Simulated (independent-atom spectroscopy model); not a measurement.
HoAl₆Fe₆: X-ray fluorescence

Material: HoAl₆Fe₆, density 6.012 g/cm³ (from a DFT-relaxed cell). Calculated with the Sherman equation for a thick sample under monochromatic light: primary fluorescence only, ideal detector. Only a fixed set of main lines is modelled (Kα, Kβ; from Sc Lℓ, Lη, Lα, Lβ1-4,6,15, Lγ1-3; from Gd Mα and Mβ, which are rough), and Siegbahn partners within 80 eV are merged at their weighted mean. Lines under 1 keV or 0.3 % are left out.

Conditions: 22.163 keV photons, incidence 90°, take-off 30° from the surface.

| energy (keV) | assignment | relative intensity | depth (μm) |
| --- | --- | --- | --- |
| 5.943 | Ho Lℓ | 0.76 | 5.5 |
| 6.400 | Fe Kα1,2 | 100.0 | 6.6 |
| 6.716 | Ho Lα1,2 | 24.1 | 7.5 |
| 6.790 | Ho Lη | 0.41 | 7.7 |
| 7.058 | Fe Kβ1,3 | 17.0 | 8.4 |
| 7.471 | Ho Lβ4 | 1.6 | 3.4 |
| 7.526 | Ho Lβ1 | 7.1 | 3.4 |
| 7.653 | Ho Lβ3 | 2.4 | 3.6 |
| 7.910 | Ho Lβ2,15 | 2.1 | 3.9 |
| 8.757 | Ho Lγ1 | 1.5 | 4.0 |
| 9.072 | Ho Lγ2,3 | 1.1 | 3.9 |

The depth is the 1/e sampling depth of each line in this geometry.

No peak is listed for Al: its lines are not excited, lie outside the range or fall under the cut.
